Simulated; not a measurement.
## Density of states of PaC2

```cif
data_structure
_symmetry_space_group_name_H-M 'I4/mmm'
_symmetry_Int_Tables_number 139
_cell_length_a 3.6212
_cell_length_b 3.6212
_cell_length_c 6.0920
_cell_angle_alpha 90.000
_cell_angle_beta 90.000
_cell_angle_gamma 90.000
_cell_volume 79.88
loop_
_atom_site_label
_atom_site_type_symbol
_atom_site_symmetry_multiplicity
_atom_site_Wyckoff_symbol
_atom_site_fract_x
_atom_site_fract_y
_atom_site_fract_z
_atom_site_occupancy
Pa1 Pa 2 a 0.00000 0.00000 0.00000 1
C1 C 4 e 0.50000 0.50000 0.11195 1
```

The runs use the primitive cell with vectors (-1.811, 1.811, 3.046), (1.811, -1.811, 3.046), (1.811, 1.811, -3.046) Å, to which the k mesh refers.

Structure from Materials Project entry mp-1018130 (possibly hypothetical), not relaxed further.

Where the f shell is localised, expect the real compound to differ from this run without U.

No spin–orbit coupling, which matters for the heavy atoms here.

Method: DFT, LDA, all-electron LAPW, scalar-relativistic.

The runs use a Γ-centred 13×13×13 k mesh, Fermi–Dirac smearing of 0.03 eV, basis error target 1 meV/atom, no spin polarisation.

Problem. Which of the resolved shells contributes most within 0.3 eV of the Fermi level?

Solution. Pa 5f, with 59 % of all states there; C 2p follows with 23 %.

Problem. Where is the centre of the filled Pa 5f states between -14 eV and the top of the filled states?

Solution. -2.09 eV from the Fermi level.

Problem. Tabulate the density of states.

Solution. States per eV and cell, averaged over 0.4 eV, from -13.0 to 2.4 eV, with energies (bin centres) from the Fermi level; empty bins are left out. The partial columns, the largest 5 alone, are projections on Löwdin-orthogonalised atomic shells (those that the program's projection atoms carry: the occupied ones and, for some elements, an empty d or f shell; other empty shells have no column), summed over atoms of an element. Weights on diffuse s and p shells depend on that basis and aren't pure angular character.
```csv
E (eV),total,Pa 5f,C 2p,Pa 6d,C 2s,Pa 6p
-12.9,0.85,0.02,0.18,0.04,0.40,0.19
-12.5,0.08,0.00,0.02,0.00,0.04,0.02
-7.7,0.26,0.00,0.07,0.08,0.07,0.00
-7.3,1.23,0.03,0.35,0.33,0.39,0.02
-6.9,1.03,0.04,0.31,0.24,0.33,0.03
-6.5,0.77,0.03,0.26,0.16,0.23,0.03
-6.1,0.77,0.04,0.30,0.14,0.19,0.04
-5.7,0.76,0.04,0.27,0.15,0.21,0.05
-5.3,1.94,0.10,0.97,0.41,0.30,0.08
-4.9,1.86,0.08,1.16,0.39,0.12,0.05
-4.5,1.65,0.08,1.07,0.34,0.05,0.06
-4.1,1.79,0.11,1.16,0.34,0.06,0.09
-3.7,2.85,0.20,1.79,0.59,0.07,0.18
-3.3,1.92,0.13,1.21,0.34,0.08,0.14
-2.9,1.07,0.10,0.61,0.18,0.08,0.06
-2.5,1.26,0.18,0.67,0.22,0.10,0.06
-2.1,1.99,0.38,1.03,0.27,0.17,0.10
-1.7,0.72,0.19,0.27,0.24,0.02,0.00
-1.3,1.00,0.30,0.33,0.35,0.01,0.00
-0.9,1.28,0.47,0.37,0.42,0.01,0.01
-0.5,1.60,0.74,0.44,0.39,0.01,0.01
-0.1,2.35,1.34,0.61,0.38,0.00,0.01
0.3,2.32,1.55,0.36,0.39,0.00,0.01
0.7,3.34,2.89,0.16,0.24,0.01,0.01
1.1,2.92,2.78,0.06,0.06,0.00,0.01
1.5,8.14,7.79,0.14,0.18,0.01,0.00
1.9,6.71,6.34,0.15,0.19,0.01,0.00
2.3,3.67,3.01,0.30,0.26,0.02,0.01
```

A run of the calculation behind this (3 atoms in its input) needed 3.8 min of wall time on one thread (processor not recorded). The program was a development build.
